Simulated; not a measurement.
## KPrS₂: computed property card

KPrS2:
```
CELL_PARAMETERS angstrom
      2.09978     1.21231     7.33760
     -2.09978     1.21231     7.33760
      0.00000    -2.42461     7.33760
ATOMIC_POSITIONS crystal
  Pr 0.50000 0.50000 0.50000
  K  0.00000 0.00000 0.00000
  S  0.23597 0.23597 0.23597
  S  0.76403 0.76403 0.76403
```
Starting moments (μB, in the order of the atoms Pr K S S): 2.1 0.0 0.0 0.0.

Space group R-3m (No. 166); conventional cell a = b = 4.1996 Å, c = 22.0128 Å, α = β = 90.00°, γ = 120.00°.

Method: r²SCAN (plane waves, PAW). Geometry: relaxed at this level of theory. Other levels are named where they apply.

Cell and energy:

```yaml
volume_per_atom: 28.02 Å³
density: 3.62 g/cm³
```

Electronic structure:

```yaml
band_gap: 0.99 eV (indirect)
valence_band_maximum: on the Γ–S0 line, 12 % of the way from Γ (k = -0.042, 0.000, 0.042)
conduction_band_minimum: off the standard path, at k = (-0.083, 0.260, -0.417)
smallest_direct_gap_on_the_standard_path: 1.12 eV
Weight of the conduction-edge state by species (Voronoi cells): Pr 97 %, S 3 %
Weight of the valence-edge state by species (Voronoi cells): Pr 84 %, S 16 %
```

Magnetism:

```yaml
magnetic_order: ferromagnetic
net_moment: 0.50 μB per atom
```

The measured cell (COD 2105799, doi:10.1107/S2052520613034574; 302 K, pressure taken as ambient) has 27.77 Å³ per atom; the computed volume differs by 0.9 %, which includes thermal expansion and zero-point motion.

The workflow started from an entry of the Crystallography Open Database (COD, 302 K). Whether it is the stable phase at ambient conditions was not checked. The r²SCAN relaxation kept the symmetry of its start; whether a distortion lowers the energy is not shown. Spin order of the final state: ferromagnetic, the only order run, not a proven ground state. The cell computed holds one magnetic atom, so no antiferromagnetic order was within reach. The 4f shell is in the valence, and the state reached may lie above the lowest one. Other orbital occupations within this spin state were not tried. No Hubbard U is applied. Spin–orbit coupling is left out wherever it is not named.

Potentials: the later of the program's two PAW sets.
